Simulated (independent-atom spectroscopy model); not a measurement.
# La₅Pb₃C: ion backscattering

Material: La₅Pb₃C, density 7.851 g/cm³ (from a DFT-relaxed cell). Simulated ion backscattering from a thin film (Rutherford cross sections with L'Ecuyer screening, mean atomic weights, no energy loss or resonances); ideal resolution, and atoms about as light as the ion give no peak.

Conditions: 2.3 MeV ⁴He ions, scattering angle 170°.

```csv
energy (keV),assignment,relative intensity,kinematic factor,cross section (b/sr)
581,C,0.14,0.2526,0.0284
2051,La,80.9,0.8919,3.20
2130,Pb,100.0,0.9262,6.58
```

Problem. How do the shares of the listed intensity compare with the atomic fractions?

Solution. Pb: 55.2 % of the intensity, 33.3 % of the atoms; La: 44.7 % of the intensity, 55.6 % of the atoms; C: 0.1 % of the intensity, 11.1 % of the atoms. The Rutherford cross section grows roughly as Z².
